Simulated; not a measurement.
Property card for LaN

LaN:
```
LaN
1.0
    0.00000     2.77323     2.77323
    2.77323     0.00000     2.77323
    2.77323     2.77323     0.00000
N La
1 1
Direct
  0.25000   0.25000   0.25000
  0.00000   0.00000   0.00000
```

Space group F-43m (No. 216), zinc blende; conventional cell a = b = c = 5.5465 Å, α = β = γ = 90.00°.

Method: PBEsol in a plane-wave PAW code. Geometry: relaxed at this level of theory. Other levels are named where they apply.

Cell and energy:

- Volume per atom = 21.33 Å³
- Density = 5.95 g/cm³
- Formation energy from the elements (no fitted shifts) = -1.28 eV/atom

Electronic structure:

- Band gap = 1.07 eV (indirect)
- Valence-band maximum = at X
- Conduction-band minimum = at Γ
- Smallest direct gap on the standard path = 2.22 eV
- Electron effective mass = 0.39 mₑ (isotropic)
- Electron effective mass with spin–orbit coupling = 0.39 mₑ (isotropic)
- HSE06 gap on the PBEsol cell = 2.20 eV
- Gap with spin–orbit coupling = 0.98 eV

Mechanics:

Bulk modulus (Birch–Murnaghan fit): 91.8 GPa
Pressure derivative B′: 3.6
Elastic constants (relaxed ions, GPa): C11 = 104, C12 = 86.0, C44 = 30.5
Mechanical stability: stable (all eigenvalues of C positive)
Hill bulk and shear moduli: 91.9 and 18.6 GPa
Young's modulus: 52.2 GPa
Poisson's ratio: 0.41
Debye temperature from the elastic constants: 215 K
Piezoelectric stress constants (proper, relaxed ions, C/m²): e14 = e25 = e36 = -0.31

Dielectric response:

Electronic dielectric constant ε∞ (DFPT): 8.46
Static dielectric constant ε0 (ions relaxed, cell fixed): 18.9
Born charges (a third of the trace): N -3.68, La +3.68 e
Largest static χ(2) component: 350 pm/V

Phonons:

- Highest zone-centre frequency (without LO–TO term) = 10.30 THz
- Zone-centre stability = no imaginary mode at Γ
- Dynamical stability on the path = stable (no imaginary branch)
- Zero-point energy = 46.0 meV/atom
- Vibrational entropy at 300 K = 28.4 J/(K·mol of atoms)

The start of the workflow was typed in or built on a structure type; neither database checked (COD, Materials Project) lists it. COD files the formula under space group No. 225. Whether it is the stable phase at ambient conditions was not checked. The cell was relaxed with PBEsol under the symmetry of its start. Signs of piezoelectric constants follow the polarity of the cell as given. The references are the lowest solids computed at this level, not always the standard phases (solids in place of the gases). Scalar-relativistic: spin–orbit coupling is off unless named, which matters more the heavier the elements.

Potentials: the later of the program's two PAW sets.
